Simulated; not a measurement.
Unnamed-code input:

Unnamed-code input:
```yaml
crystal:
  lattice:
    - [0.0, 2.0226330417, 2.0226330417]
    - [2.0226330417, 0.0, 2.0226330417]
    - [2.0226330417, 2.0226330417, 0.0]
  atoms:
    - { symbol: Al, position: [0.5, 0.5, 0.5] }
    - { symbol: N, position: [0.0, 0.0, 0.0] }
kpoints:
  mp_grid: { grid: [9, 9, 9] }
hamiltonian:
  xc: hse06
  pseudopotentials: { kind: paw }
scf:
  n_extra_bands: 6
  occupations: { method: fixed }
output:
  eigenvalues: true
  eigenstates:
    e_range: [-9.0, 14.8]
    kpoints:
      - [0.0, 0.0, 0.0]  # VBM
      - [0.0, 0.5, 0.5]  # CBM
      - [0.0, 0.0, 0.0]  # GAMMA
      - [0.5, 0.0, 0.5]  # X
      - [0.5, 0.5, 0.5]  # L
      - [0.5, 0.25, 0.75]  # W
      - [0.375, 0.375, 0.75]  # K
      - [0.625, 0.25, 0.625]  # U
```

Output (shortened):

```
Pseudopotentials: kind: paw
Pseudopotential: Al, paw, valence charge 3
Pseudopotential: N, paw, valence charge 5
Functional definition: HSE06
davidson cushion auto → on  (no smearing: the cushion is to keep the highest requested band from converging to the state above it …
Crystal: 2 atoms, lattice volume = 16.549 Å³
Basis set: ecut = 420 eV, 331 PW (Γ)
Bands: 10, of which v1, the nominal top of the filled ones, is band 4 counted from 1 (3 counted from 0)
Symmetry: 48 space group operations
Space group: Fm-3m (ITA 225), of the structure as read, at distance tolerance 2.5e-5 Å
k-points: 35 of 729
PAW frozen core: Al, regenerated for the run's functional, and the local potential with it
PAW frozen core: N, regenerated for the run's functional, and the local potential with it
Initial wavefunctions: pseudopotential atomic-orbital guess
Eigensolver: davidson
Functional: x = pbe(κ = 0.804, μ = 0.2195149727645171), c = pbe(β = 0.06672455060314922), warm-up for x = pbe(κ = 0.804, μ = 0.2195149727645171) + 0.25 (exact …
SCF iter   1: F=—  HF=-923.910786 eV  |F-HF|=—  |Δ(HF+E_count)|=         —  Δρ=1.23e-3  dr2=6.68e-5  ethr=1.77e-3  ⟨swp⟩=2.0  Hψ=2650  notcnv=0
preconditioner: auto → none
SCF iter   2: F=-923.910970 eV  HF=-923.910923 eV  |F-HF|=4.70e-5  |Δ(HF+E_count)|=   1.37e-4  Δρ=6.17e-4  dr2=1.66e-5  ethr=8.35e-7  ⟨swp⟩=3.9  Hψ=1071  notcnv=0  defer=3
SCF 1 stopped early in 2 iterations: F = -923.910970 eV  dr2 = 1.66e-5
Crystal: 2 atoms, lattice volume = 16.549 Å³
Initial density: handed on by an earlier stage of this run
Initial wavefunctions: those handed on with the density
Functional: x = pbe(κ = 0.804, μ = 0.2195149727645171) + 0.25 (exact − pbe) at short range (hse, ω = 0.20786987370883472 Å⁻¹), c = pbe(β = 0.06672455060314922); HSE06 as pw.x's `hse` composes it (authors' and Libxc's form: `xc: wpbeh`)
Exchange kernel: α = 0.2500, screened, ω = 0.2079 Å⁻¹, Wigner–Seitz truncation, v(0) = 1046.8322 eV·Å³, q-mesh 9×9×9, nearest image of the exchange supercell L …
Frozen-core exchange: fock
SCF iter   1: F=—  HF=-924.421087 eV  |F-HF|=—  |Δ(HF+E_count)|=         —  Δρ=6.75e-3  dr2=3.43e-3  ethr=2.08e-6  ⟨swp⟩=5.7  Hψ=1763  notcnv=0
preconditioner: auto → none
SCF iter   2: F=—  HF=-924.419510 eV  |F-HF|=—  |Δ(HF+E_count)|=   1.58e-3  Δρ=2.97e-3  dr2=9.45e-4  ethr=2.08e-6  ⟨swp⟩=3.0  Hψ=1189  notcnv=0
iter 3 solved again at ethr=7.97e-8 eV; its pass at ethr=2.08e-6 eV (dr2=6.38e-6 eV) is discarded
SCF iter   3: F=—  HF=-924.419126 eV  |F-HF|=—  |Δ(HF+E_count)|=   3.85e-4  Δρ=2.24e-4  dr2=1.98e-4  ethr=7.97e-8  ⟨swp⟩=2.0  Hψ=2029  notcnv=0
SCF iter   4: F=—  HF=-924.421409 eV  |F-HF|=—  |Δ(HF+E_count)|=   2.28e-3  Δρ=5.11e-4  dr2=2.70e-5  ethr=7.97e-8  ⟨swp⟩=4.0  Hψ=1525  notcnv=0
SCF iter   5: F=-924.421400 eV  HF=-924.421400 eV  |F-HF|=7.20e-8  |Δ(HF+E_count)|=   9.01e-6  Δρ=4.44e-5  dr2=2.35e-6  ethr=7.97e-8  ⟨swp⟩=3.0  Hψ=1057  notcnv=0
SCF 2 stopped early in 5 iterations: F = -924.421400 eV  dr2 = 2.35e-6
hybrid outer 1: dexx = +2.449e-3 eV, tail = 7.85e-6 eV
Crystal: 2 atoms, lattice volume = 16.549 Å³
Exchange kernel: α = 0.2500, screened, ω = 0.2079 Å⁻¹, Wigner–Seitz truncation, v(0) = 1046.8322 eV·Å³, q-mesh 9×9×9, nearest image of the exchange supercell L …
Frozen-core exchange: fock
SCF iter   1: F=—  HF=-924.421434 eV  |F-HF|=—  |Δ(HF+E_count)|=         —  Δρ=5.79e-5  dr2=5.11e-7  ethr=4.90e-7  ⟨swp⟩=2.1  Hψ=845  notcnv=0
preconditioner: auto → none
iter 2 solved again at ethr=5.72e-11 eV; its pass at ethr=5.42e-9 eV (dr2=4.58e-9 eV) is discarded
SCF iter   2: F=-924.421434 eV  HF=-924.421434 eV  |F-HF|=4.77e-9  |Δ(HF+E_count)|=   8.63e-8  Δρ=1.00e-5  dr2=2.10e-8  ethr=5.72e-11  ⟨swp⟩=3.0  Hψ=1971  notcnv=0
SCF 3 converged in 2 iterations: F = -924.421434 eV  dr2 = 2.10e-8
hybrid outer 2: dexx = +1.354e-7 eV, tail = 4.32e-8 eV, Δε = 8.38e-4 eV (about 7.95e-5 eV left of the loop's levels)
NSCF: frozen V_eff on 8 k-points
hybrid SCF converged: 2 outer / 7 inner (+2 warm-up), last move |dexx| = 1.35e-7 eV, tail = 4.32e-8 eV
Stability not checked (fock_operator)
Free energy (F): -924.421434 eV
Frozen-core exchange: fock
Harris-Foulkes:  -924.421434 eV  (|F-HF|=4.77e-9)
Internal energy: -924.421434 eV  (E = F + TS)
E sigma→0 (E₀):  -924.421434 eV
Fermi energy:    10.354231 eV
--- Per-component energies (eV) ---
  E_band       = 27.205646
  E_kinetic    = 163.393150
  E_local      = -168.781689  (includes V_loc(G=0)·N_el)
  E_nonlocal   = 52.962521
  E_hartree    = 62.089344
  E_xc         = -83.706742
  E_vxc        = -88.480387  (∫ρ·V_xc dr)
  E_exx        = -18.185242  (= α·E_x^exact, valence–valence)
  E_paw        = -596.493294  (= ΣΔE_a)
  E_vpaw       = -19.696934  (= ΣTr[D̂ρ^β])
  E_aug_tail   = 0.000097  (compensation charges beyond the density's cutoff)
  E_ewald      = -335.632585
  E_core_change = -0.066995  (= ΣΔE_core)
  E_smearing   =  0.000000  (= −TS)
  E_closure    =  0.000000  (closes the sum)
  Σ components = -924.421434   (vs F -924.421434, Δ=0.00e0)
  [band-id]    e_kinetic+e_local+e_nonlocal+2·e_hartree+e_vxc+2·e_exx+e_vpaw+e_augmentation_tail = 27.204962   (vs E_band 27.205646, Δ=-6.84e-4)
--- Band table (eV; the first three rows and the last of 35) ---
  k-point 0: bands = ["-8.8168", "10.3542", "10.3542", "10.3542", "17.5327", "23.9956", "23.9956", "23.9956", "29.3301", "29.7590"]
  k-point 1: bands = ["-8.5473", "9.0512", "10.1913", "10.1913", "18.2962", "23.0010", "24.3845", "24.3845", "28.1512", "28.1512"]
  k-point 2: bands = ["-7.7715", "6.3805", "9.8131", "9.8131", "18.8001", "22.9463", "24.4952", "24.4952", "27.8745", "27.8745"]
  k-point 34: bands = ["-4.2983", "3.7024", "4.6857", "6.5754", "19.9756", "21.9233", "22.9754", "25.2123", "31.0704", "31.9666"]
  band table: 10 of 10 bands, residual norms ≤ 1.0e-3 eV
```

Cost: roughly 70 core-seconds on shared cores.

The points marked VBM and CBM come from a semilocal run.

This is a known high-pressure phase of the composition, computed here at zero pressure and temperature. The PBEsol relaxation kept the symmetry of its start; phonons on a q-mesh show no instability.

Potentials: the later of the program's two PAW sets.

The unnamed code is a plane-wave DFT program.
